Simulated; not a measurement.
In DFT-PBE with PAW potentials, TiC in the hexagonal phase (P6_3/mmc; Ti on 2c, C on 2d) relaxes to a = 3.614 Å, c = 4.286 Å. C has 5 nearest neighbours from 2.09 Å (trigonal bipyramidal). Against the elements it lies at -0.58 eV/atom, with no fitted shifts.

Electronic character: metallic (no gap).

The bulk modulus is 193 GPa.

The start of the workflow was typed in or built on a structure type; neither database checked (COD, Materials Project) lists it. It is not the phase usual at ambient conditions (space group No. 225). Symmetry was held in the PBE relaxation; its stability against distortions is not shown here. The run is not spin-polarised. The volume moved by -15 % from the start of the relaxation. The references are the lowest solids computed at this level, not always the standard phases.

Potentials: the earlier of the program's two PAW sets.
